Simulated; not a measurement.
MgSe:
```xyz
2
Lattice="0.0000 2.9357 2.9357 2.9357 0.0000 2.9357 2.9357 2.9357 0.0000" Properties=species:S:1:pos:R:3 pbc="T T T"
Mg     0.0000     0.0000     0.0000
Se     4.4035     4.4035     4.4035
```

Cartesian axes are those of the cell as given.

Q: Give the high-frequency dielectric tensor and the Born effective charge tensors of the independent atoms from DFPT, LDA in a plane-wave PAW code.

A: 
ε∞:
```
4.80  0.00  0.00
0.00  4.80  0.00
0.00  0.00  4.80
```
Z* of atom 1 (Mg), rows: field, columns: displacement, in e:
```
1.87  0.00  0.00
0.00  1.87  0.00
0.00  0.00  1.87
```
Z* of atom 2 (Se), rows: field, columns: displacement, in e:
```
-1.87   0.00   0.00
 0.00  -1.87   0.00
 0.00   0.00  -1.87
```

Space group F-43m (zinc blende). The workflow started from a Materials Project entry (that database holds measured and hypothetical structures alike); the Crystallography Open Database copy checked does not list it. COD files the formula under space group No. 225. Whether it is the stable phase at ambient conditions was not checked. Symmetry was held in the LDA relaxation; its stability against distortions is not shown here. Spin–orbit coupling is left out wherever it is not named.

Potentials: the later of the program's two PAW sets.
